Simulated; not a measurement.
With the unnamed program at the PBEsol level (PAW), Cr in the diamond structure (Fd-3m) relaxes to a = 5.008 Å. Cr has 4 nearest neighbours from 2.17 Å (tetrahedral).

Electronic character: metallic (no gap). The magnetic state found is non-magnetic (starting moments vanished).

The start of the workflow was typed in or built on a structure type; neither database checked (COD, Materials Project) lists it. It is not the phase usual at ambient conditions (space group No. 229). Symmetry was held in the PBEsol relaxation; its stability against distortions is not shown here. The workflow began spin-polarised and lost its moments. The volume moved by -17 % from the start of the relaxation.

Potentials: the earlier of the program's two PAW sets. The files were generated under PBE; for other functionals the program regenerates the frozen cores, and for LDA and PBEsol the local potential too.
